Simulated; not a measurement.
The calculation used DFT PBE, scalar-relativistic, plane waves, PAW. All cells share a 420 eV cutoff and Γ-centred k meshes spaced about 0.3 Å⁻¹ or finer (0.25 for metals, 2π included). No spin polarisation.

A search for LiTa3O4 relaxed 29 candidates briefly (structure types from databases with the species swapped, cells proposed by chemical analogy and random cells on Wyckoff sites, of up to 16 atoms; 4 more gave no result) and refined the best few, then tested the leader with random kicks and phonons.

Energies over the elements count from the elements' standard structures at the same level (O₂ as a molecule), with no fitted energy shifts.

Question: Which structure came out lowest?

Answer: Space group P1 (No. 1), triclinic, a = 2.875 Å, b = 2.923 Å, c = 10.870 Å, α = 92.5°, β = 92.1°, γ = 91.6°. Li is surrounded by 3 O at 1.89–1.93 Å, 2 O at 2.75–2.84 Å, 4 Li at 2.88–2.92 Å and 2 Ta at 2.94–2.97 Å; Ta on its first site is surrounded by 4 O at 2.23–2.29 Å, 1 O at 2.61 Å, 1 Ta at 2.70 Å and 4 Ta at 2.88–2.92 Å; around Ta on its second site lie 4 O at 2.22–2.28 Å, 1 Ta at 2.70 Å and 4 Ta at 2.88–2.92 Å; around Ta on its third site lie 7 O at 2.07–2.28 Å, 4 Ta at 2.88–2.92 Å and 2 Li at 2.94–2.97 Å; around O on its first site lie 1 Li at 1.93 Å and 4 Ta at 2.22–2.28 Å; 3 more sites not described. It came from a cell built on the sites of a database cell of Ba4GaSn3 (Pmm2), after a further fall when its atoms were moved at random. Its energy over the elements is −1.82 eV/atom, and it has no gap on the mesh. Its phonons show no imaginary mode at Γ, the only point computed. With its atoms moved at random it came back.

Space group P1 (No. 1). a = 2.875 Å, b = 2.923 Å, c = 10.870 Å, α = 92.48°, β = 92.10°, γ = 91.62°
```
atom  site  symmetry       x       y       z
  Li    1a         1  0.7950  0.9809  0.8598
  Ta    1a         1  0.6343  0.0583  0.3841
  Ta    1a         1  0.3435  0.4396  0.5979
  Ta    1a         1  0.0871  0.5130  0.0863
   O    1a         1  0.8575  0.9550  0.6836
   O    1a         1  0.5952  0.0221  0.1435
   O    1a         1  0.5649  0.4890  0.9488
   O    1a         1  0.1224  0.5421  0.2961
```

It is the lowest that this search found, not a proven ground state; larger cells weren't tried, and a mixture of other phases may lie lower. These runs have no spin–orbit coupling, which can matter for Ta. The runs of the search kept here took about 290 CPU minutes on Intel(R) Xeon(R) Processor @ 2.70GHz, a shared host. Some candidate types were left out of the draw beforehand, so a known form may be missing.
